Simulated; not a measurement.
Input:

Input:
```yaml
crystal:
  lattice:
    - [0.0, 2.3037895462, 2.3037895462]
    - [2.3037895462, 0.0, 2.3037895462]
    - [2.3037895462, 2.3037895462, 0.0]
  atoms:
    - { symbol: Hf, position: [0.0, 0.0, 0.0] }
    - { symbol: C, position: [0.5, 0.5, 0.5] }
kpoints:
  mp_grid: { grid: [15, 15, 15] }
basis: { xc_grid: 2 }
hamiltonian:
  xc: pbesol
  pseudopotentials: { paw: { folder: ./paw }, kind: paw }
scf:
  occupations: { method: gaussian, width: 0.05 }
relax:
  f_tol: 0.002
  max_steps: 60
  cell: { stress_tol: 0.015 }
output: { eigenvalues: true }
```

Output (shortened):

```
Pseudopotential: Hf, paw, valence charge 26
Pseudopotential: C, paw, valence charge 4
Functional definition: PBEsol
Crystal: 2 atoms, lattice volume = 24.454 Å³
Basis set: ecut = 420 eV, 531 PW (Γ), exchange–correlation on 48×48×48 points (8 copies of the dense FFT grid, shifted against one another)
Bands: 19, of which v1, the nominal top of the filled ones, is band 15 counted from 1 (14 counted from 0)
Symmetry: 48 space group operations
Space group: Fm-3m (ITA 225), of the structure as read, at distance tolerance 2.9e-5 Å
k-points: 120 of 3375
SCF iter   1: F=—  HF=-15848.059114 eV  |F-HF|=—  |Δ(HF+E_count)|=         —  Δρ=8.68e-2  dr2=2.49e0  ethr=3.10e-3  ⟨swp⟩=5.3  Hψ=10356  notcnv=0
preconditioner: auto → Kerker (q_TF=auto, 2.823 Å⁻¹)
SCF iter   2: F=—  HF=-15847.544291 eV  |F-HF|=—  |Δ(HF+E_count)|=   5.15e-1  Δρ=3.35e-2  dr2=2.73e-1  ethr=3.10e-3  ⟨swp⟩=2.4  Hψ=4148  notcnv=0  defer=3
SCF iter   3: F=—  HF=-15847.489194 eV  |F-HF|=—  |Δ(HF+E_count)|=   5.51e-2  Δρ=1.41e-2  dr2=2.97e-2  ethr=9.11e-4  ⟨swp⟩=2.1  Hψ=4836  notcnv=0  defer=3
SCF iter   4: F=—  HF=-15847.481424 eV  |F-HF|=—  |Δ(HF+E_count)|=   7.77e-3  Δρ=8.18e-3  dr2=7.67e-3  ethr=9.90e-5  ⟨swp⟩=2.2  Hψ=4752  notcnv=0  defer=3
SCF iter   5: F=—  HF=-15847.481577 eV  |F-HF|=—  |Δ(HF+E_count)|=   1.53e-4  Δρ=1.50e-3  dr2=2.96e-4  ethr=2.56e-5  ⟨swp⟩=2.1  Hψ=4301  notcnv=0  defer=3
SCF iter   6: F=—  HF=-15847.481520 eV  |F-HF|=—  |Δ(HF+E_count)|=   5.69e-5  Δρ=2.20e-4  dr2=1.16e-5  ethr=9.88e-7  ⟨swp⟩=2.8  Hψ=4132  notcnv=0  defer=3
SCF iter   7: F=—  HF=-15847.481526 eV  |F-HF|=—  |Δ(HF+E_count)|=   6.45e-6  Δρ=6.72e-5  dr2=1.00e-6  ethr=3.88e-8  ⟨swp⟩=2.4  Hψ=4356  notcnv=0  defer=3
SCF iter   8: F=-15847.481526 eV  HF=-15847.481526 eV  |F-HF|=5.45e-9  |Δ(HF+E_count)|=   3.69e-8  Δρ=1.35e-5  dr2=2.68e-8  ethr=3.33e-10  ⟨swp⟩=8.9  Hψ=14475  notcnv=0
SCF 1 converged in 8 iterations: F = -15847.481526 eV  dr2 = 2.68e-8
relax step   1: F+E_penalty+E_count = -15847.48152613 eV  Δ(F+E_penalty+E_count) = +0.000e0 eV  max|allowed force component| = 0.0 eV/Å  Δτ_max = 0.0000 Å  P = -0.128 GPa  Ω = 24.454 Å³  (8 SCF iters, dr2 threshold 1.00e-7 eV, accepted)
Crystal: 2 atoms, lattice volume = 24.433 Å³
iter 1 solved again at ethr=1.52e-8 eV; its pass at ethr=3.10e-3 eV (dr2=4.57e-6 eV) is discarded
SCF iter   1: F=—  HF=-15847.481557 eV  |F-HF|=—  |Δ(HF+E_count)|=         —  Δρ=1.18e-4  dr2=4.20e-6  ethr=1.52e-8  ⟨swp⟩=2.0  Hψ=12386  notcnv=0
preconditioner: auto → Kerker (q_TF=auto, 2.823 Å⁻¹)
SCF iter   2: F=—  HF=-15847.481555 eV  |F-HF|=—  |Δ(HF+E_count)|=   2.27e-6  Δρ=3.88e-5  dr2=4.39e-7  ethr=1.40e-8  ⟨swp⟩=2.0  Hψ=2856  notcnv=0
SCF iter   3: F=—  HF=-15847.481555 eV  |F-HF|=—  |Δ(HF+E_count)|=   7.10e-8  Δρ=1.43e-5  dr2=5.06e-8  ethr=1.46e-9  ⟨swp⟩=2.0  Hψ=3594  notcnv=0
SCF iter   4: F=-15847.481555 eV  HF=-15847.481555 eV  |F-HF|=2.36e-8  |Δ(HF+E_count)|=   6.72e-9  Δρ=1.02e-5  dr2=2.73e-8  ethr=1.37e-10  ⟨swp⟩=6.0  Hψ=10521  notcnv=0
SCF 2 converged in 4 iterations: F = -15847.481555 eV  dr2 = 2.73e-8
relax step   2: F+E_penalty+E_count = -15847.48155464 eV  Δ(F+E_penalty+E_count) = -2.850e-5 eV  max|allowed force component| = 0.0 eV/Å  Δτ_max = 0.0000 Å  P = +0.086 GPa  Ω = 24.433 Å³  energy of the carried Pulay correction = +2.574e-5 eV  (4 SCF iters, …
Crystal: 2 atoms, lattice volume = 24.442 Å³
iter 1 solved again at ethr=2.57e-9 eV; its pass at ethr=3.10e-3 eV (dr2=7.70e-7 eV) is discarded
SCF iter   1: F=—  HF=-15847.481548 eV  |F-HF|=—  |Δ(HF+E_count)|=         —  Δρ=4.94e-5  dr2=7.02e-7  ethr=2.57e-9  ⟨swp⟩=2.0  Hψ=12391  notcnv=0
preconditioner: auto → Kerker (q_TF=auto, 2.823 Å⁻¹)
SCF iter   2: F=—  HF=-15847.481547 eV  |F-HF|=—  |Δ(HF+E_count)|=   1.53e-6  Δρ=1.29e-5  dr2=4.42e-8  ethr=2.34e-9  ⟨swp⟩=2.2  Hψ=3062  notcnv=0
SCF iter   3: F=-15847.481547 eV  HF=-15847.481547 eV  |F-HF|=1.74e-9  |Δ(HF+E_count)|=   1.07e-8  Δρ=3.33e-6  dr2=1.43e-9  ethr=6.22e-11  ⟨swp⟩=5.9  Hψ=10665  notcnv=0
SCF 3 converged in 3 iterations: F = -15847.481547 eV  dr2 = 1.43e-9
relax step   3: F+E_penalty+E_count = -15847.48154657 eV  Δ(F+E_penalty+E_count) = +8.069e-6 eV  max|allowed force component| = 0.0 eV/Å  Δτ_max = 0.0000 Å  P =  0.000 GPa  Ω = 24.442 Å³  energy of the carried Pulay correction = +1.538e-5 eV  (3 SCF iters, …
Crystal: 2 atoms, lattice volume = 24.442 Å³
iter 1 solved again at ethr=1.83e-9 eV; its pass at ethr=3.10e-3 eV (dr2=5.49e-7 eV) is discarded
SCF iter   1: F=—  HF=-15847.481542 eV  |F-HF|=—  |Δ(HF+E_count)|=         —  Δρ=3.41e-6  dr2=1.49e-9  ethr=1.83e-9  ⟨swp⟩=5.6  Hψ=21409  notcnv=0
preconditioner: auto → Kerker (q_TF=auto, 2.823 Å⁻¹)
SCF iter   2: F=—  HF=-15847.481541 eV  |F-HF|=—  |Δ(HF+E_count)|=   1.02e-6  Δρ=2.13e-6  dr2=8.77e-10  ethr=4.97e-12  ⟨swp⟩=3.6  Hψ=5219  notcnv=0
SCF iter   3: F=—  HF=-15847.481541 eV  |F-HF|=—  |Δ(HF+E_count)|=  2.69e-10  Δρ=1.19e-6  dr2=2.77e-10  ethr=2.92e-12  ⟨swp⟩=2.4  Hψ=3688  notcnv=0
SCF iter   4: F=—  HF=-15847.481541 eV  |F-HF|=—  |Δ(HF+E_count)|=  1.82e-11  Δρ=3.22e-7  dr2=2.22e-11  ethr=1.00e-12  ⟨swp⟩=2.1  Hψ=4064  notcnv=0
SCF iter   5: F=—  HF=-15847.481541 eV  |F-HF|=—  |Δ(HF+E_count)|=  2.00e-11  Δρ=1.09e-7  dr2=3.06e-12  ethr=1.00e-12  ⟨swp⟩=2.0  Hψ=2446  notcnv=0
SCF iter   6: F=-15847.481541 eV  HF=-15847.481541 eV  |F-HF|=9.09e-12  |Δ(HF+E_count)|=  3.64e-12  Δρ=4.32e-8  dr2=3.29e-13  ethr=1.00e-12  ⟨swp⟩=7.8  Hψ=13504  notcnv=0
SCF 4 converged in 6 iterations: F = -15847.481541 eV  dr2 = 3.29e-13
relax step   4: F+E_penalty+E_count = -15847.48154113 eV  Δ(F+E_penalty+E_count) = +5.433e-6 eV  max|allowed force component| = 0.0 eV/Å  Δτ_max = 0.0000 Å  P = -0.001 GPa  Ω = 24.442 Å³  stress off target by 9.79e-4 GPa  SCF on the basis re-selected at this …
basis re-selected at this cell: Δ(F+E_penalty+E_count) = +5.433e-6 eV, ΔP = -0.001 GPa vs the last step
the relaxation is at rest under the 48 symmetry operations that the run kept from its start: a minimum is not shown …
SCF converged after 6 iterations
Free energy (F): -15847.481541 eV
Harris-Foulkes:  -15847.481541 eV  (|F-HF|=9.09e-12)
Internal energy: -15847.480800 eV  (E = F + TS)
E sigma→0 (E₀):  -15847.481171 eV
Entropy (-TS):   -0.000741 eV (-0.370 meV/atom)
Fermi energy:    18.971737 eV
--- Per-component energies (eV) ---
  E_band       = 80.855693
  E_kinetic    = 494.948838
  E_local      = -6153.386978  (includes V_loc(G=0)·N_el)
  E_nonlocal   = 91.319805
  E_hartree    = 3017.296617
  E_xc         = -312.455487
  E_vxc        = -314.027411  (∫ρ·V_xc dr)
  E_paw        = -7673.663903  (= ΣΔE_a)
  E_vpaw       = -72.591879  (= ΣTr[D̂ρ^β])
  E_aug_tail   = 0.000101  (compensation charges beyond the density's cutoff)
  E_ewald      = -5312.811952
  E_core_change = 1.272157  (= ΣΔE_core)
  E_smearing   = -0.000741  (= −TS)
  E_closure    =  0.000000  (closes the sum)
  Σ components = -15847.481541   (vs F -15847.481541, Δ=0.00e0)
  [band-id]    e_kinetic+e_local+e_nonlocal+2·e_hartree+e_vxc+e_vpaw+e_augmentation_tail = 80.855711   (vs E_band 80.855693, Δ=1.79e-5)
--- Forces (eV/Å), atoms counted from 1 ---
  atom   1  Hf     0.00000000     0.00000000     0.00000000
  atom   2  C      0.00000000     0.00000000     0.00000000
  max |Σ_I F_I| component: 0.0 eV/Å
--- Stress (GPa, compression-positive) ---
       -0.000979       0.000000       0.000000
        0.000000      -0.000979       0.000000
        0.000000       0.000000      -0.000979
  P = ⅓ Tr σ = -0.0010 GPa (-0.010 kbar)
--- Band table (eV; the first three rows and the last of 120) ---
  k-point 0: bands = ["-41.9894", "-10.4129", "-10.4129", "-10.4129", "6.5422", "8.0691", "8.0756", "8.0756", "8.0756", "8.1673", "8.1673", "8.1673", "20.0907", "20.0907", "20.0907", "20.3165", "20.3165", "20.3165", "22.4125"]
  k-point 1: bands = ["-41.9874", "-10.4482", "-10.4162", "-10.4162", "6.6576", "8.0709", "8.0776", "8.0785", "8.0785", "8.1645", "8.1645", "8.1674", "19.2009", "19.4714", "19.4714", "20.5836", "20.5836", "20.9284", "23.0031"]
  k-point 2: bands = ["-41.9817", "-10.5467", "-10.4255", "-10.4255", "6.9880", "8.0758", "8.0869", "8.0869", "8.0880", "8.1570", "8.1570", "8.1677", "18.0408", "18.5745", "18.5745", "20.9652", "20.9652", "21.3843", "24.2177"]
  k-point 119: bands = ["-41.9274", "-10.8959", "-10.8671", "-10.6753", "8.0407", "8.1008", "8.1101", "8.1127", "8.1329", "8.1396", "8.1403", "9.3975", "15.7114", "16.2237", "16.4216", "22.3516", "23.0703", "25.8853", "26.3968"]
--- Relaxed structure (3 steps of the walk, 3 accepted, 1 SCFs on fresh bases) ---
  F+E_penalty+E_count = -15847.48154113 eV   max|allowed force component| = 0.0 eV/Å   (the final SCF, on the basis selected at the relaxed cell)
  cell:  # Å, volume = 24.4419 Å³
    - [0.0, 2.303393985274142, 2.303393985274142]
    - [2.303393985274142, 0.0, 2.303393985274142]
    - [2.303393985274142, 2.303393985274142, 0.0]
  atoms:
    - { symbol: Hf, position: [0.0, 0.0, 0.0] }
    - { symbol: C, position: [0.5, 0.5, 0.5] }
```

Cost: around 13 core-seconds (rough) on shared cores.

Symmetry was held in the PBEsol relaxation. The run is not spin-polarised. Spin–orbit coupling is left out wherever it is not named.

Potentials: the earlier of the program's two PAW sets. The files were generated under PBE; for other functionals the program regenerates the frozen cores, and for LDA and PBEsol the local potential too.

The program is a plane-wave DFT code.
